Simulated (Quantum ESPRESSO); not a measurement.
Field gradients of CaF₂ from PBE PAW (JTH datasets; density from pw.x of a modified build of Quantum ESPRESSO, gradients reconstructed from it by a script), 22.5 Ha, k-mesh 7×7×7 through Γ:

```
CELL_PARAMETERS angstrom
      0.00000     2.77182     2.73044
      2.77182     0.00000     2.73044
      2.77182     2.77182     0.00000
ATOMIC_POSITIONS crystal
  Ca 0.00000 0.00000 0.00000
  F  0.75000 0.75000 0.75000
  F  0.25000 0.25000 0.25000
```
The cell was made here from a computed Materials Project entry: strained by -1 % along the cube axis and by +0.5 % across it, atoms relaxed (PBE without dispersion, pw.x of Quantum ESPRESSO, symmetry kept). The parent is CaF2 in Fm-3m. Stability against distortions was not tested.

Vzz is the sum of three terms, each taken along its main axis: the smooth valence density, the ions (nucleus and frozen core) with the augmentation charges of all other spheres, and the all-electron minus smooth density in the atom's own sphere. The split hangs on the datasets.  Cores are frozen. Against all-electron runs on small test molecules, this scheme's |Vzz| missed by −6 to +4 % (−29 % in KF) on F. Ca had no test against all-electron runs.

```json
[
 {"site": "Ca (atom 1)", "smooth valence density": "0.007", "ions and other spheres": "-0.007", "own sphere": "(withheld)", "Vzz (a.u.)": "(withheld)"},
 {"site": "F (atoms 2, 3)", "smooth valence density": "-0.008", "ions and other spheres": "0.002", "own sphere": "(withheld)", "Vzz (a.u.)": "(withheld)"}
]
```

Question: Some entries are withheld; supply them.

Answer: 
- Ca (atom 1), own sphere: 0.022
- Ca (atom 1), Vzz (a.u.): 0.023
- F (atoms 2, 3), own sphere: -0.030
- F (atoms 2, 3), Vzz (a.u.): -0.035
